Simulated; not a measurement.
# Property card for In₂O₃

In2O3:
```
In2O3
1.0
    3.41782     0.00000     0.00000
   -1.70891     2.95992     0.00000
    0.00000     0.00000     6.05424
In O
2 3
Direct
  0.66667   0.33333   0.76230
  0.33333   0.66667   0.23770
  0.66667   0.33333   0.34633
  0.33333   0.66667   0.65367
  0.00000   0.00000   0.00000
```

Space group P-3m1 (No. 164), La2O3 or Ni2Al3 type; conventional cell a = b = 3.4178 Å, c = 6.0542 Å, α = β = 90.00°, γ = 120.00°.

Method: r²SCAN+D4 (plane waves, PAW). The cell and atoms are relaxed at this level. Other levels are named where they apply.

**Cell and energy**

Volume per atom: 12.25 Å³
Density: 7.53 g/cm³

**Electronic structure**

- Band gap: 1.34 eV (smallest direct gap 1.37 eV)
- Valence-band maximum: off the standard path, at k = (0.000, 0.250, -0.214)
- Conduction-band minimum: at Γ
- Electron effective mass: 0.15, 0.18, 0.18 mₑ (principal values)
- Electron effective mass with spin–orbit coupling: 0.15, 0.18, 0.18 mₑ (principal values)
- Weight of the conduction-edge state by species (Voronoi cells): O 54 %, In 46 %
- Hole effective mass: 0.61, 3.1, 4.9 mₑ (principal values)
- Hole effective mass with spin–orbit coupling: 0.61, 3.1, 4.9 mₑ (principal values)
- Weight of the valence-edge state by species (Voronoi cells): O 95 %, In 5 %
- HSE06 gap on the r²SCAN+D4 cell: 2.21 eV
- Gap with spin–orbit coupling: 1.34 eV

**Mechanics**

- Elastic constants (relaxed ions, GPa): C11 = 279, C12 = 182, C13 = 124, C14 = 60.2, C33 = 144, C44 = 67.3
- Mechanical stability: unstable (C has a negative eigenvalue)

**Charges**

- Bader charges: In +1.94, O -1.34 to -1.27 e

The start of the workflow was typed in or built on a structure type; neither database checked (COD, Materials Project) lists it. It is not the phase usual at ambient conditions (space group No. 206). The r²SCAN+D4 relaxation started in space group P3m1 (No. 156) and gained an inversion centre. The volume moved by -25 % from the start of the relaxation. Spin–orbit coupling is left out wherever it is not named.

Potentials: the earlier of the program's two PAW sets. The files were generated under PBE; for other functionals the program regenerates the frozen cores, and for LDA and PBEsol the local potential too.
